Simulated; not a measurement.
Values for one crystal, relaxed and computed with PBEsol (plane waves, PAW); other levels are named.

Volume per atom: 14.24 Å³
Band gap: 0.71 eV (indirect)
Formation energy from the elements (no fitted shifts): -1.59 eV/atom
Gap with spin–orbit coupling: 0.71 eV
HSE06 gap on the PBEsol cell: 2.09 eV
Smallest direct gap on the standard path: 1.20 eV
Static dielectric constant ε0 (ions relaxed, cell fixed): 27.9 (xx = yy), 138 (zz)

**Question.** Pick the material that matches.
A) CaO, rock salt
B) BaInHO2, P4/mmm (Ba on 1d, In on 1a, O on 2f, H on 1b)
C) BaTiO3, cubic perovskite
D) BaTiO3, Amm2 (Ba on 2a, Ti on 2b, O on 4e, O on 2a)

**Answer.** B, BaInHO2, P4/mmm (Ba on 1d, In on 1a, O on 2f, H on 1b)

The start of the workflow was typed in or built on a structure type; neither database checked (COD, Materials Project) lists it. Its standing as an ambient phase is unchecked. The PBEsol relaxation kept the symmetry of its start. At this level the phase is dynamically unstable (imaginary phonons). The references are the lowest solids computed at this level, not always the standard phases (solids in place of the gases). Scalar-relativistic: spin–orbit coupling is off unless named, which matters more the heavier the elements.

Potentials: the earlier of the program's two PAW sets. The files were generated under PBE; for other functionals the program regenerates the frozen cores, and for LDA and PBEsol the local potential too.
